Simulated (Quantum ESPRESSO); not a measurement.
Field gradients of LuCl3 from a PBE PAW density (pw.x of a modified build of Quantum ESPRESSO, JTH datasets) with the all-electron reconstruction of Petrilli and co-workers. The input of pw.x:

```
&CONTROL
  calculation = 'scf'
  prefix = 'x'
  pseudo_dir = './pseudo'
  outdir = './out'
  tprnfor = .true.
/
&SYSTEM
  ibrav = 0
  nat = 8
  ntyp = 2
  ecutwfc = 50
  ecutrho = 200
  occupations = 'fixed'
  nbnd = 50
/
&ELECTRONS
  conv_thr = 1e-11
/
ATOMIC_SPECIES
Lu 174.967 Lu.GGA_PBE-JTH.UPF
Cl 35.450 Cl.GGA_PBE-JTH.UPF
CELL_PARAMETERS angstrom
    9.463919939645     0.000000000000     0.000000000000
   -4.731959969823     8.195995087115     0.000000000000
    0.000000000000     0.000000000000     3.472570000000
ATOMIC_POSITIONS crystal
Lu     0.666667000000     0.333333000000     0.250000000000
Lu     0.333333666667     0.666666333333     0.750000000000
Cl     0.784100333333     0.215899666667     0.750000000000
Cl     0.215900333333     0.784099666667     0.250000000000
Cl     0.568200333333     0.784099666667     0.250000000000
Cl     0.431800333333     0.215899666667     0.750000000000
Cl     0.784100333333     0.568199666667     0.750000000000
Cl     0.215900333333     0.431799666667     0.250000000000
K_POINTS automatic
3 3 7 0 0 0
```
The cell comes from the Materials Project (a computed structure). It is LuCl3 in P6₃/mmc; whether this form has been observed was not checked. Stability against distortions was not tested. Forces on the atoms reach 0.51 eV/Å at this level. The layers lie 3.5 Å apart; this gap hangs on dispersion, and neither it nor the stacking was checked against the measured crystal. The run has no spin polarisation.

Vzz is the sum of three terms, each taken along its main axis: the smooth valence density, the ions (nucleus and frozen core) with the augmentation charges of all other spheres, and the all-electron minus smooth density in the atom's own sphere. The split hangs on the datasets.  Cores are frozen. Against all-electron runs on small test molecules, this scheme's |Vzz| missed by −3 to −9 % on Cl. Lu had no test against all-electron runs. Spin–orbit coupling is left out, a limit on Lu.

| site | smooth valence density | ions and other spheres | own sphere | Vzz (a.u.) |
|---|---|---|---|---|
| Lu (atoms 1, 2) | -0.267 | 0.274 | ___ | ___ |
| Cl (atoms 3, 4, 5, 6, 7, 8) | 0.098 | -0.137 | ___ | ___ |

### Question
Fill in the missing entries.

### Answer

- Lu (atoms 1, 2), own sphere: -2.258
- Lu (atoms 1, 2), Vzz (a.u.): -2.251
- Cl (atoms 3, 4, 5, 6, 7, 8), own sphere: -0.525
- Cl (atoms 3, 4, 5, 6, 7, 8), Vzz (a.u.): -0.564
